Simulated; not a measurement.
ZrSiO4 (zircon type, space group I4_1/amd)

```yaml
crystal:
  lattice:
    - [-3.33879, 3.33879, 3.01197]
    - [3.33879, -3.33879, 3.01197]
    - [3.33879, 3.33879, -3.01197]
  atoms:
    - { symbol: O, position: [0.13587, 0.31965, 0.81621] }
    - { symbol: O, position: [0.61413, 0.93035, 0.68379] }
    - { symbol: O, position: [0.24656, 0.93035, 0.31621] }
    - { symbol: O, position: [0.50344, 0.31965, 0.18379] }
    - { symbol: O, position: [0.68035, 0.86413, 0.18379] }
    - { symbol: O, position: [0.06965, 0.75344, 0.68379] }
    - { symbol: O, position: [0.06965, 0.38587, 0.31621] }
    - { symbol: O, position: [0.68035, 0.49656, 0.81621] }
    - { symbol: Si, position: [0.50000, 0.50000, 0.00000] }
    - { symbol: Si, position: [0.25000, 0.75000, 0.50000] }
    - { symbol: Zr, position: [0.75000, 0.25000, 0.50000] }
    - { symbol: Zr, position: [0.00000, 0.00000, 0.00000] }
```

The slice is a (-1 -1 2) plane (indices of the conventional cell) through the point (0.500, 0.500, 0.000) (fractional), spanned by u = [111] and v = [1 -1 0] in vectors of this cell: u (5.60 Å) and v (9.44 Å, at 90° to u). It covers one period; positions are fractions (u, v).

Computed with PBE (plane waves to 420 eV, PAW, scalar-relativistic). k mesh 6×6×6. These are valence fields of a PAW run, semicore shells included where kept as valence: close to a nucleus they are smooth pseudo fields. The PAW data are the program's earlier set. ZrSiO4 is run without spin polarisation. ZrSiO4 was relaxed with its symmetry unable to fall.

Three fields on this plane, each scaled to ten steps between its own extremes (0 low, 9 high; the total valence density on a logarithmic scale, the potential cut 8 eV below its top; x marks points blanked near nuclei; v = 0 in the bottom row):

Map A
```
|xx0x0799970x0x|
|00xxx56565xxx0|
|230xx20002xx03|
|88752000002578|
|999600xxx00699|
|999600xxx00699|
|998600xxx00689|
|56763000003676|
|00366300036630|
|00036765676300|
|xx00689998600x|
|xx00699999600x|
|xx00699999600x|
|00025788875200|
|002xx03230xx20|
|565xxx000xxx56|
|9970x0xxx0x079|
|999720xxx02799|
|999830xxx03899|
|88875000005788|
|23577532357753|
|00057888887500|
|xx03899999830x|
|xx02799999720x|
```

Map B
```
|xx0x9300039x0x|
|00xxx40004xxx0|
|003xx10001xx30|
|00121000001210|
|000000xxx00000|
|000000xxx00000|
|000000xxx00000|
|00000000000000|
|00000000000000|
|00000000000000|
|xx00000000000x|
|xx00000000000x|
|xx00000000000x|
|00012100012100|
|001xx30003xx10|
|004xxx000xxx40|
|0039x0xxx0x930|
|001220xxx02210|
|000000xxx00000|
|00000000000000|
|00000000000000|
|00000000000000|
|xx00000000000x|
|xx02210001220x|
```

Map C
```
|xx0x0000000x0x|
|00xxx00000xxx0|
|000xx01310xx00|
|00000039300000|
|000001xxx10000|
|000015xxx51000|
|000001xxx10000|
|00000039300000|
|31000013100001|
|93000000000003|
|xx10000000001x|
|xx51000000015x|
|xx10000000001x|
|93000000000003|
|310xx00000xx01|
|000xxx000xxx00|
|0000x0xxx0x000|
|000000xxx00000|
|000000xxx00000|
|00000000000000|
|00000000000000|
|00000000000000|
|xx00000000000x|
|xx00000000000x|
```

Q: Assign the maps to these fields: density of the lowest conduction band (whole band as if filled, smooth part); density of the highest valence band (whole band, smooth part); electrostatic potential energy of an electron, from the cell's mean.

A: A is the electrostatic potential energy of an electron, from the cell's mean; B is the density of the highest valence band (whole band, smooth part); C is the density of the lowest conduction band (whole band as if filled, smooth part).
